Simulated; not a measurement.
A starting guess for Ba:

```yaml
crystal:
  lattice:
    - [-2.51000, 2.51000, 2.51000]
    - [2.51000, -2.51000, 2.51000]
    - [2.51000, 2.51000, -2.51000]
  atoms:
    - { symbol: Ba, position: [0.00000, 0.00000, 0.00000] }
```

Question: What pressure does plane-wave PAW PBE+D3(BJ) find here?

Answer: -0.5 GPa.

Question: Cell and atoms are relaxed under the start's symmetry. What changes?

Answer: The volume shrinks by 5.7 % and the energy changes by -5 meV/atom; space group Im-3m. Structure at the end of this first relaxation, on a coarse k-mesh:
```yaml
crystal:
  lattice:
    - [-2.46102, 2.46102, 2.46102]
    - [2.46102, -2.46102, 2.46102]
    - [2.46102, 2.46102, -2.46102]
  atoms:
    - { symbol: Ba, position: [0.00000, 0.00000, 0.00000] }
```

The cell was relaxed with PBE+D3(BJ) under the symmetry of its start. The pairwise dispersion correction was not fitted to metals. Scalar-relativistic: spin–orbit coupling is off unless named, which matters more the heavier the elements.

Potentials: the earlier of the program's two PAW sets.
